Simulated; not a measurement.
The relaxed structure here is a generated cell of Cr2N: the first start was made by placing the elements on the sites of a structure type, and the end was not matched to a known phase here, so it may be hypothetical.

A relaxed structure of Cr$_{2}$N. Level of theory: PBE (plane waves to 420 eV, PAW, scalar-relativistic).

```
CELL_PARAMETERS angstrom
      4.38380     0.00000     0.00000
      0.00000     4.75120     0.00000
      0.00000     0.00000     2.76259
ATOMIC_POSITIONS crystal
  Cr 0.74380 0.83494 0.50000
  Cr 0.24380 0.66506 0.00000
  Cr 0.75620 0.33494 0.00000
  Cr 0.25620 0.16506 0.50000
  N  0.00000 0.00000 0.00000
  N  0.50000 0.50000 0.50000
```

### Question
Find the space group and the Wyckoff positions (tolerance 0.01 Å).

### Answer
Space group Pnnm (No. 58); a = 4.384 Å, b = 4.751 Å, c = 2.763 Å, α = 90.00°, β = 90.00°, γ = 90.00°

```json
[
 {"atom": "Cr", "site": "4g", "symmetry": "..m", "x": "0.2438", "y": "0.6651", "z": "0.0000"},
 {"atom": "N", "site": "2a", "symmetry": "..2/m", "x": "0.0000", "y": "0.0000", "z": "0.0000"}
]
```

This is the AFLOW prototype AB2_oP6_58_a_g (as in Fe2C).

### Question
Give the shortest distances between elements (the closest pairs, up to four, under 3.6 Å).

### Answer
Cr–N 1.92 Å; Cr–Cr 2.65 Å; N–N 2.76 Å.

- Volume per atom: 9.59 Å³
- Band gap: no gap (metallic)
- Density of states at the Fermi level: about 1.0 states/eV/atom (0.05 eV Fermi–Dirac broadening, 11×10×17 k-mesh)
- Magnetic moment: zero (the starting moments vanished)

No spin polarisation in the result: the starting moments vanished. A magnetic state may lie lower.

It was reached from a disturbed copy of a P4/nmm (No. 129) cell, against which it lies -0.67 eV/atom.
